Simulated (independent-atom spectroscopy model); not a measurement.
**X-ray reflectivity of Ru / SrTiO₃**

Model calculation of the specular X-ray reflectivity by Parratt recursion with Névot-Croce roughness and Henke factors; no beam divergence or background; θ is the grazing angle of incidence, not 2θ. Photon energy 8047.8 eV; layers from the top.

```tsv
layer	density (g/cm³)	thickness (nm)	roughness of its top (nm)
Ru	10.63	5.23	0.3
SrTiO₃	5.12	substrate	0.87
```

| θ (°) | log₁₀ R |
| --- | --- |
| 0.1 | -0.02 |
| 0.15 | -0.02 |
| 0.2 | -0.04 |
| 0.25 | -0.05 |
| 0.3 | -0.08 |
| 0.35 | -0.26 |
| 0.4 | -0.41 |
| 0.45 | -0.57 |
| 0.5 | -0.75 |
| 0.55 | -0.93 |
| 0.6 | -1.14 |
| 0.65 | -1.36 |
| 0.7 | -1.60 |
| 0.75 | -1.86 |
| 0.8 | -2.14 |
| 0.85 | -2.41 |
| 0.9 | -2.65 |
| 0.95 | -2.80 |
| 1 | -2.85 |
| 1.05 | -2.86 |
| 1.1 | -2.86 |
| 1.15 | -2.87 |
| 1.2 | -2.90 |
| 1.25 | -2.95 |
| 1.3 | -3.02 |
| 1.35 | -3.10 |
| 1.4 | -3.20 |
| 1.45 | -3.31 |
| 1.5 | -3.42 |
| 1.55 | -3.53 |
| 1.6 | -3.63 |
| 1.65 | -3.72 |
| 1.7 | -3.80 |
| 1.75 | -3.86 |
| 1.8 | -3.91 |
| 1.85 | -3.96 |
| 1.9 | -4.01 |
| 1.95 | -4.05 |
| 2 | -4.10 |
| 2.05 | -4.15 |
| 2.1 | -4.21 |
| 2.15 | -4.27 |
| 2.2 | -4.33 |
| 2.25 | -4.39 |
| 2.3 | -4.46 |
| 2.35 | -4.52 |
| 2.4 | -4.58 |
| 2.45 | -4.64 |
| 2.5 | -4.69 |
| 2.55 | -4.75 |
| 2.6 | -4.80 |
| 2.65 | -4.85 |
| 2.7 | -4.91 |
| 2.75 | -4.96 |
| 2.8 | -5.01 |
| 2.85 | -5.06 |
| 2.9 | -5.12 |
| 2.95 | -5.17 |
| 3 | -5.22 |
| 3.05 | -5.28 |

The reflectivity stays below one half from 0.4° on. Away from its ends the grid shows no minima deeper than 0.02 in log₁₀ R, and log₁₀ R is -5.3 at 3.05°.
